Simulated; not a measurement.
This cell of K2HgO2 (space group I4/mmm) is off equilibrium:

```
CELL_PARAMETERS angstrom
     -1.94514     1.94514     6.93242
      1.94514    -1.94514     6.93242
      1.94514     1.94514    -6.93242
ATOMIC_POSITIONS crystal
  K  0.66948 0.66948 0.00000
  K  0.33052 0.33052 0.00000
  Hg 0.00000 0.00000 0.00000
  O  0.85852 0.85852 0.00000
  O  0.07713 0.07713 0.87131
```

Method: PBEsol (plane waves to 420 eV, PAW, scalar-relativistic). k mesh 10×10×10 (Γ-centred), Fermi-Dirac smearing 0.05 eV. Energies are smeared free energies. Compression counts positive. K2HgO2 was relaxed with its symmetry unable to fall. Spin-orbit coupling is left out, though Hg is heavy.

Q: What forces act on the atoms (eV/Å, Cartesian)?

A: 
```json
[
 {"atom": "K1", "Fx": "-0.420", "Fy": "-0.420", "Fz": "0.065"},
 {"atom": "K2", "Fx": "-0.014", "Fy": "-0.014", "Fz": "-0.009"},
 {"atom": "Hg3", "Fx": "-0.425", "Fy": "-0.425", "Fz": "0.513"},
 {"atom": "O4", "Fx": "0.180", "Fy": "0.180", "Fz": "-0.011"},
 {"atom": "O5", "Fx": "0.679", "Fy": "0.679", "Fz": "-0.559"}
]
```

Q: Give the stress tensor in GPa and the pressure.

A: 
```
   0.74     0.85    -0.16
   0.85     0.74    -0.16
  -0.16    -0.16    -1.21
```
The pressure, a third of the trace, is 0.09 GPa.

Q: In it atom 5 sits (-0.250, -0.250, 0.000) Å away from its relaxed site. What is its energy relative to the relaxed cell?

A: 145 meV/cell.

(A displaced cell: forces are minus the slopes of the energy, force constants its curvatures, and phonons follow from these.)
